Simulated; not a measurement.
**Formation energy of AcS in the WC-type structure**

The computed numbers are results of r²SCAN, scalar-relativistic (no spin polarisation) in a plane-wave PAW code at 600 eV, 10×10×8 k-mesh, Gaussian smearing of 0.05 eV. The datasets are the program's generated set soft_2.

The structure was built from a prototype; whether the compound forms in it isn't claimed.

Symmetry: P-6m2, No. 187, hexagonal system. The conventional cell has a = 4.097 Å, b = 4.097 Å, c = 4.007 Å, α = 90.00°, β = 90.00°, γ = 120.00°. Around Ac (site symmetry -6m2) lie 6 S at 3.10 Å. S (site symmetry -6m2) is surrounded by 6 Ac at 3.10 Å. (Shells end 15 % past the nearest neighbour.)

The elements were computed in their standard states with the same datasets, cutoff and functional (metals past bismuth relaxed, though not below 94.5 % of their measured volumes, the rest of the way estimated from pressure and bulk modulus). Absolute energies hang on the potentials; compare differences alone.

Energy of the relaxed cell (2 atoms, smearing extrapolated to zero): -16952.654 eV. Elements, in eV/atom: Ac -16042.717, S -905.817.

Problem. What is the formation energy?

Solution. [-16952.654 − (1 × -16042.717 + 1 × -905.817)] / 2 = -2.06 eV/atom, or -199 kJ per mole of atoms.

The value is for 0 K, without zero-point energy. Uncorrected semilocal values for oxides, chalcogenides and halides often miss by tenths of an eV an atom. A negative value shows stability against the elements alone, not against other compounds or structures.

The calculation's cell holds 27 valence electrons, an odd number. Without magnetic order each band takes two, so one stays part-filled and the crystal must be a metal. A formal count (Ac³⁺, S²⁻) leaves 1 electron a formula unit beyond the anions' closed shells. It goes into the bands above the anion p states, which fits the metal found.

No spin–orbit coupling, a notable omission for heavy elements. Spin polarisation wasn't tried.

Wall time of the runs with 2 atoms in the input, where recorded: r2SCAN fixed-volume relaxation (5 runs), 26 to 38 s each; r2SCAN single point, 40 s. They ran on 2 threads (processor not recorded). This isn't a like-for-like benchmark. The program was a development build.
